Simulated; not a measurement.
## Settings compared: Lu2Ag

input.yaml:

```yaml
crystal:
  lattice:
    - [0.0, 0.0, 6.043154]
    - [3.722744, -3.722744, 3.021577]
    - [3.722744, 3.722744, -3.021577]
  atoms:
    - { symbol: Lu, position: [0.6641, 0.5, 0.8282] }
    - { symbol: Lu, position: [0.1641, 0.1718, 0.5] }
    - { symbol: Lu, position: [0.3359, 0.5, 0.1718] }
    - { symbol: Lu, position: [0.8359, 0.8282, 0.5] }
    - { symbol: Ag, position: [0.25, 0.0, 0.0] }
    - { symbol: Ag, position: [0.75, 0.0, 0.0] }
  symmetry: { tolerance: 0.0003 }
kpoints:
  mp_grid: { grid: [4, 4, 4], shift: [0, 0, 0] }
magnetization:
  spin_polarized: false
scf:
  occupations: { method: fermi_dirac, width: 0.0112 }
hamiltonian:
  pseudopotentials: { kind: paw }
  xc: pbe
basis:
  ecutwfc: 420
output:
  forces: true
  stress: true
  eigenvalues: true
```

Run with:

```bash
dft run input.yaml --threads 1 --pin off --max-ram 2560MiB --backend cpu --events-out ev --progress --plain --runs-dir out
```

Origin of the cell: a known structure type with other elements, at an estimated volume, so it need not be a known compound.

Output of this run (shortened):

```
Pseudopotentials: kind: paw
Pseudopotential: Lu, paw, valence charge 25, recommended cutoff 420 eV (normal), Lu.paw
Pseudopotential: Ag, paw, valence charge 19, recommended cutoff 420 eV (normal), Ag.paw
Functional definition: PBE
  exchange = pbe_x(kappa = kappa, mu = beta*pi^2/3)
  correlation = pbe_c(beta = beta)
Crystal: 6 atoms, lattice volume = 167.502 Å³
Basis set: ecut = 420 eV, 3291 PW (Γ), exchange–correlation on 90×90×90 points (8 copies of the dense FFT grid, shifted against one another)
Bands: 83, of which v1, the nominal top of the filled ones, is band 69 counted from 1 (68 counted from 0)
Symmetry: 16 space group operations
Space group: I4/mcm (ITA 140), of the structure as read, at distance tolerance 1.7e-3 Å
k-points: 13 of 64
[… 4 lines left out …]
Initial density: superposition of atomic densities (neutral atoms: chi_scale 0, normalization atom), corrected by the library's trained network
Functional: x = pbe(κ = 0.804, μ = 0.219515), c = pbe(β = 0.066725)
SCF iter   1: F=—  HF=-74111.400891 eV  Δρ=3.49e-3  dr2=3.98e-2  defer=5
SCF iter   2: F=—  HF=-74111.395610 eV  Δρ=2.37e-3  dr2=2.10e-2  defer=77
SCF iter   3: F=—  HF=-74111.395322 eV  Δρ=1.17e-3  dr2=3.06e-3  defer=77
SCF iter   4: F=—  HF=-74111.391783 eV  Δρ=5.27e-4  dr2=4.17e-4  defer=77
SCF iter   5: F=—  HF=-74111.391652 eV  Δρ=2.16e-4  dr2=6.14e-5  defer=77
SCF iter   6: F=—  HF=-74111.391876 eV  Δρ=8.06e-5  dr2=1.18e-5  defer=77
SCF iter   7: F=—  HF=-74111.391875 eV  Δρ=2.90e-5  dr2=1.57e-6  defer=77
SCF iter   8: F=—  HF=-74111.391875 eV  Δρ=1.39e-5  dr2=1.77e-7  defer=77
SCF iter   9: F=-74111.391875 eV  HF=-74111.391875 eV  Δρ=3.87e-6  dr2=2.20e-8
SCF 1 converged in 9 iterations: F = -74111.391875 eV  dr2 = 2.20e-8
SCF converged after 9 iterations
Free energy (F): -74111.391875 eV
Harris-Foulkes:  -74111.391875 eV  (|F-HF|=1.90e-8)
Internal energy: -74111.388340 eV  (E = F + TS)
E sigma→0 (E₀):  -74111.390107 eV
Entropy (-TS):   -0.003534 eV (-0.589 meV/atom)
Fermi energy:    13.101335 eV
--- Per-component energies (eV) ---
  E_band       = -783.993106
  E_kinetic    = 2709.206842
  E_local      = -32887.056109  (includes V_loc(G=0)·N_el)
  E_nonlocal   = 2462.444207
  E_hartree    = 13915.090523
  E_xc         = -1236.354211
  E_vxc        = -1494.599278  (∫ρ·V_xc dr)
  E_paw        = -37296.124854  (= ΣΔE_a)
  E_vpaw       = 595.818019  (= ΣTr[D̂ρ^β])
  E_aug_tail   = 0.000758  (compensation charges beyond the density's cutoff)
  E_ewald      = -21778.595497
  E_smearing   = -0.003534  (= −TS)
  Σ components = -74111.391875   (vs F -74111.391875, Δ=0.00e0)
--- Forces (eV/Å), atoms counted from 1 ---
  atom   1  Lu    -0.013880    -0.013880     0.000000
  atom   2  Lu     0.013880    -0.013880     0.000000
  atom   3  Lu     0.013880     0.013880     0.000000
  atom   4  Lu    -0.013880     0.013880     0.000000
  atom   5  Ag     0.000000     0.000000     0.000000
  atom   6  Ag    -0.000000     0.000000     0.000000
  max |Σ_I F_I| component: 2.60e-18 eV/Å
--- Stress (GPa, compression-positive) ---
       -4.392001      -0.000000       0.000000
       -0.000000      -4.392001       0.000000
        0.000000       0.000000      -3.523192
  P = ⅓ Tr σ = -4.1024 GPa (-41.024 kbar)
```

The same input was run again with these changes:

1. `scf.mixing.preconditioner` default → local_kerker; `scf.initial_density.chi_scale` default → 0.1; `scf.occupations.width` 0.0112 → default; `scf.occupations.method` fermi_dirac → tetrahedron_uncorrected
2. `kpoints.mp_grid.shift` [0, 0, 0] → [0.5, 0.5, 0.5]; `hamiltonian.hubbard` default → { sites: [{ species: Ag, l: d, u_eff: 2.0 }], double_counting: fll }
3. `hamiltonian.pseudopotentials` { kind: paw } → { kind: nc, accuracy: standard }
4. `magnetization` { spin_polarized: false } → default; `crystal.atoms[0].spin` default → 2.0; `scf.max_iter` default → 60; typed moments: Lu1 2

```
 run            end  SCF iterations  P (GPa)  max force component (eV/Å)  moment (μB)  ΔE(σ→0) (meV/atom)
base      converged               9    -4.10                       0.014            –                   0
   1      converged              11    -4.08                       0.019            –               10.20
   2      converged              11    -3.36                       0.128            –                   –
   3      converged              19   -57.05                       1.186            –                   –
   4  input refused               0        –                           –            –                   –
```

Energies are compared only where functional, datasets, charge and starting cell are the same.

Caveats of the base run: no spin-orbit coupling, though heavy elements are present; the k mesh is coarse if the cell is a metal.

Run 2: the k mesh keeps only part of the crystal's symmetry.
Run 3: the cutoff lies below the datasets' advice.

The base run took 11 s on 1 thread of Intel(R) Xeon(R) Platinum 8259CL CPU @ 2.50GHz (Skylake/Cascade Lake), with other jobs on the host, peak memory 0.58 GiB, from the program's own first density.
